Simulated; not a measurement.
Consider the following.

ZrO₂ (space group Pnma)

```cif
data_O8Zr4
_chemical_formula_sum 'Zr4 O8'
_space_group_name_H-M_alt 'Pnma'
_space_group_IT_number 62
_space_group_name_Hall '-P 2ac 2n'
_cell_length_a 7.64613
_cell_length_b 3.42458
_cell_length_c 5.39403
_cell_angle_alpha 90.000
_cell_angle_beta 90.000
_cell_angle_gamma 90.000
loop_
_atom_site_label
_atom_site_type_symbol
_atom_site_symmetry_multiplicity
_atom_site_Wyckoff_symbol
_atom_site_fract_x
_atom_site_fract_y
_atom_site_fract_z
_atom_site_occupancy
Zr1 Zr 4 c 0.33016 0.25000 0.35679 1
O1 O 4 c 0.10996 0.25000 0.10887 1
O2 O 4 c 0.14275 0.25000 0.63055 1
```

This relaxed cell (volume V₀) is scaled evenly in all directions, its shape held. The atoms relax within the cell's symmetry.

All values below come from PBEsol (plane waves to 420 eV, PAW, scalar-relativistic). k mesh 4×8×5 (Γ-centred), Fermi-Dirac smearing 0.05 eV. Energies are smeared free energies. Compression counts positive. With the shape held, the modulus is that of even scaling; a crystal free to change shape is softer. This structure of ZrO2 comes from the Materials Project and wasn't matched to a measured cell, so whether it has been observed is unchecked; the measured ambient cells at hand have space group No. 14 or 29 or 137 or 225. ZrO2 is run without spin polarisation. ZrO2 was relaxed with its symmetry unable to fall. The zero of ΔE is the relaxed starting cell.

The scan covers V/V₀ from 0.940 to 1.060 in 9 points.

Q: What is the fitted pressure derivative B₀′?

A: 4.6.

Q: What bulk modulus at fixed cell shape B₀ follows from a third-order Birch-Murnaghan fit?

A: 165 GPa.

(Under strain, the slope of the energy per volume gives the stress and its curvature an elastic modulus.)
